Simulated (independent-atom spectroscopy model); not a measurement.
Angle-resolved photoemission from 0.46 nm CoSi₂ on MgO

Model calculation of the angle-resolved photoelectron peak ratio of a uniform film on a substrate, with effective attenuation lengths from TPP-2M inelastic mean free paths (nominal band gaps) corrected for elastic scattering by the single-scattering albedo, Dirac-Hartree-Slater cross sections, magic-angle geometry in the dipole approximation. Angles are from the surface normal. Film CoSi₂ (4.85 g/cm³) on MgO (3.58 g/cm³), photon energy 9251.7 eV, peaks Co 1s (film) and Mg 1s (substrate).

Attenuation lengths: 2.38 nm for the film peak in the film, 10.0 nm for the substrate peak in the film and 12.8 nm in the substrate.

The ratio is R = R∞·[1 − exp(−d/(L_f cos θ))]/exp(−d/(L_s cos θ)), with L_f and L_s the first two lengths and R∞ = 1.760 the ratio of the bulk signals, which holds the third.

| emission angle (°) | film/substrate ratio |
| --- | --- |
| 0 | 0.323 |
| 10 | 0.328 |
| 20 | 0.343 |
| 30 | 0.371 |
| 40 | 0.416 |
| 45 | 0.449 |
| 50 | 0.490 |
| 55 | 0.545 |
